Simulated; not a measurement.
CsH (Fm-3m) at 4 levels of theory

One geometry, relaxed with PBE; plane waves with PAW potentials, scalar-relativistic unless the row names spin-orbit coupling. No spin polarisation but for the spin–orbit row. Gaps are the least over mesh and band path; pressure is positive in compression, and isn't given for hybrids.

```yaml
crystal:
  lattice:
    - [0.00000, 3.22337, 3.22337]
    - [3.22337, 0.00000, 3.22337]
    - [3.22337, 3.22337, 0.00000]
  atoms:
    - { symbol: Cs, position: [0.00000, 0.00000, 0.00000] }
    - { symbol: H, position: [0.50000, 0.50000, 0.50000] }
```

```
level  cutoff (eV)  k mesh  gap (eV)  pressure (GPa)
  PBE          420   8×8×8      2.36             0.0
```

Problem. What comes out on the same cell with r2SCAN, HSE06, PBE with spin-orbit coupling?

Solution.
| level | cutoff (eV) | k mesh | gap (eV) | pressure (GPa) |
| --- | --- | --- | --- | --- |
| r2SCAN | 500 | 8×8×8 | 2.71 | -0.3 |
| HSE06 | 420 | 6×6×6 | 3.29 | - |
| PBE with spin-orbit coupling | 420 | 8×8×8 | 2.36 | -0.1 |

Spin-orbit coupling matters for the bands of heavy elements and enters only rows that name it.

The cell was reached from a generator's guess, though it ends in a space group that the part of the Crystallography Open Database at hand lists for this formula.

Time and hardware: 6 of the runs behind this (inputs of 2 to 6 atoms) took 3 s to 5.1 min of wall time each (median 15 s), on one thread of Arm Neoverse V1. Of these: PBE cell relaxation (2 runs, 2 to 6 atoms), 3 to 13 s each; HSE06 single point (2 atoms), 5.1 min. This isn't a like-for-like benchmark. The hosts were shared, and the program was a development build.
